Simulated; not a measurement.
Cs2SnI6:
```yaml
crystal:
  lattice:
    - [0.00000, 5.91946, 5.91946]
    - [5.91946, 0.00000, 5.91946]
    - [5.91946, 5.91946, 0.00000]
  atoms:
    - { symbol: I, position: [0.75634, 0.24366, 0.24366] }
    - { symbol: I, position: [0.24366, 0.75634, 0.24366] }
    - { symbol: I, position: [0.24366, 0.75634, 0.75634] }
    - { symbol: I, position: [0.75634, 0.24366, 0.75634] }
    - { symbol: I, position: [0.24366, 0.24366, 0.75634] }
    - { symbol: I, position: [0.75634, 0.75634, 0.24366] }
    - { symbol: Cs, position: [0.25000, 0.25000, 0.25000] }
    - { symbol: Cs, position: [0.75000, 0.75000, 0.75000] }
    - { symbol: Sn, position: [0.00000, 0.00000, 0.00000] }
```

Relaxed with r²SCAN. Special points in fractions of this cell's reciprocal vectors: Γ (0.000, 0.000, 0.000); X (0.500, 0.000, 0.500); U (0.625, 0.250, 0.625); K (0.375, 0.375, 0.750); L (0.500, 0.500, 0.500); W (0.500, 0.250, 0.750).

List the band energies nearest the valence-band maximum at these points for r²SCAN with spin–orbit coupling in a plane-wave PAW code.

In eV from the valence-band maximum; about four levels below and three above (degenerate sets whole), none deeper than 8.9 eV; points with the same levels are listed once.

```json
[
 {"k": "Γ", "below": "0.00 0.00 0.00 0.00", "above": "0.36 0.36 4.10 4.10"},
 {"k": "X", "below": "-0.63 -0.63 -0.21 -0.21", "above": "1.46 1.46 4.56 4.56"},
 {"k": "U", "below": "-0.63 -0.63 -0.32 -0.32", "above": "1.44 1.44 4.42 4.42"},
 {"k": "L", "below": "-0.41 -0.41 -0.22 -0.22", "above": "1.18 1.18 3.72 3.72"},
 {"k": "W", "below": "-0.53 -0.53 -0.44 -0.44", "above": "1.46 1.46 4.57 4.57"}
]
```

Space group Fm-3m. Symmetry was held in the r²SCAN relaxation; of distortions, only those at the zone centre were tested.

Potentials: the later of the program's two PAW sets.
